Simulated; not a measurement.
SnSe (rock salt, Fm-3m) at seven volumes, PBE in a plane-wave PAW code, scaled uniformly. One row is withheld.

```csv
V (Å³/atom),P (GPa)
25.273,5.79
26.107,3.60
26.940,1.74
27.773,0.14
28.606,-1.22
29.439,-2.39
30.273,?
```

Fit the shown pressures and predict the withheld one.

P = (3/2)B₀(x^(7/2) − x^(5/2))[1 + (3/4)(B′ − 4)(x − 1)] with x = (V₀/V)^(2/3). Least squares on the six rows gives V₀ = 27.854 Å³/atom, B₀ = 48.5 GPa, B′ = 4.20. At V = 30.273, x = 0.9460 and P = -3.39 GPa. The run itself gave -3.38 GPa.

The first step of the workflow began from a Materials Project structure, measured or hypothetical; the Crystallography Open Database files this formula in space group No. 225, but the cells were not matched. It is not the phase usual at ambient conditions (space group No. 62). Symmetry was held in the PBE relaxation; phonons on a q-mesh show weakly imaginary modes. Spin–orbit coupling is left out wherever it is not named.

Potentials: the later of the program's two PAW sets.
